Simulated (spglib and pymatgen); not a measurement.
```
CELL_PARAMETERS angstrom
      3.53033     0.00000     0.00000
      0.00000     3.53033     0.00000
      0.00000     0.00000     3.53033
ATOMIC_POSITIONS crystal
  Ni 0.50000 0.00000 0.50000
  Ni 0.00000 0.50000 0.50000
  Ni 0.50000 0.50000 0.00000
  Ge 0.00000 0.00000 0.00000
```

Give the reciprocal lattice vectors (with 2π) and the volume of the Brillouin zone.

rows in 1/Å:
```
1.7798  0.0000  0.0000
0.0000  1.7798  0.0000
0.0000  0.0000  1.7798
```

Zone volume 5.638 Å⁻³.

Reduce the Γ-centred 6×6×6 Monkhorst–Pack mesh by symmetry and time reversal: how many points are left?

20 of 216.

The structure is the DFT-relaxed one (GGA, GGA+U or r2SCAN) of Materials Project entry mp-21008. Analysis: spglib and pymatgen, 0.01 Å.
